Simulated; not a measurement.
NbAs (CsCl type), relaxed with PBE (plane waves, PAW): a = 3.2173 Å, b = 3.2173 Å, c = 3.2173 Å, α = 90.00°, β = 90.00°, γ = 90.00°.

| Item | Result |
|---|---|
| ΔH_f (eV/atom) | -0.43 |
| B₀ by P(V) fit (GPa) | 165 |

Problem. The same phase is relaxed and computed with PBEsol in the same code. What are the cell and these values now?

Solution. a = 3.180 Å, b = 3.180 Å, c = 3.180 Å, α = 90.00°, β = 90.00°, γ = 90.00°.

- ΔH_f (eV/atom) = -0.51
- B₀ by P(V) fit (GPa) = 182

Constructed cells (a structure type filled with these elements, in neither database checked): NbAs, CsCl type. All cells were relaxed under the symmetry of their starts (and spin orders); stability against distortions was not tested throughout. Rows with no word on spin ran without spin polarisation. Scalar-relativistic: spin–orbit coupling is off unless named, which matters more the heavier the elements.

Potentials: the earlier of the program's two PAW sets. The files were generated under PBE; for other functionals the program regenerates the frozen cores, and for LDA and PBEsol the local potential too.

The program is a plane-wave DFT code.

Formation energies count from the lowest solids of the elements computed at the same level, not from gases.
